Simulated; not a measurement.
Ba$_{2}$NCl:
```cif
data_Ba6Cl3N3
_chemical_formula_sum 'Ba6 N3 Cl3'
_space_group_name_H-M_alt 'R-3m :H'
_space_group_IT_number 166
_space_group_name_Hall '-R 3 2"'
_cell_length_a 4.10266
_cell_length_b 4.10266
_cell_length_c 22.87566
_cell_angle_alpha 90.000
_cell_angle_beta 90.000
_cell_angle_gamma 120.000
loop_
_atom_site_label
_atom_site_type_symbol
_atom_site_symmetry_multiplicity
_atom_site_Wyckoff_symbol
_atom_site_fract_x
_atom_site_fract_y
_atom_site_fract_z
_atom_site_occupancy
Ba1 Ba 6 c 0.00000 0.00000 0.23104 1
N1 N 3 b 0.00000 0.00000 0.50000 1
Cl1 Cl 3 a 0.00000 0.00000 0.00000 1
```
(The calculation used a cell of 4 atoms; values per cell refer to that cell.)

Relaxed at zero pressure with the unnamed program at the r²SCAN level (PAW).

Task: The volume is raised by 3 % and shape and atoms relax at that volume. What pressure results, and how do the axes share the change?

Result: -1.2 GPa; a 1.1 %, b 1.1 %, c 0.8 %; the energy rises by 3 meV/atom.

Task: The gap sampled on the k-mesh is 1.26 eV before. And after?

Result: 1.33 eV.

Task: Give the new structure.

Result: 
Space group R-3m, hexagonal axes (No. 166); a = b = 4.147 Å, c = 23.065 Å, α = β = 90.00°, γ = 120.00°

| atom | site | symmetry | x | y | z |
|---|---|---|---|---|---|
| Ba | 6c | 3m | 0.0000 | 0.0000 | 0.2306 |
| N | 3b | -3m | 0.0000 | 0.0000 | 0.5000 |
| Cl | 3a | -3m | 0.0000 | 0.0000 | 0.0000 |

The phase is kept; no other phase was compared at this pressure.

The first step of the workflow began from a Materials Project structure, measured or hypothetical; the Crystallography Open Database copy checked does not list it. Whether it is the stable phase at ambient conditions was not checked. The cell was relaxed with r²SCAN under the symmetry of its start; whether a distortion lowers the energy is not shown. Scalar-relativistic: spin–orbit coupling is off unless named, which matters more the heavier the elements.

Potentials: the later of the program's two PAW sets.
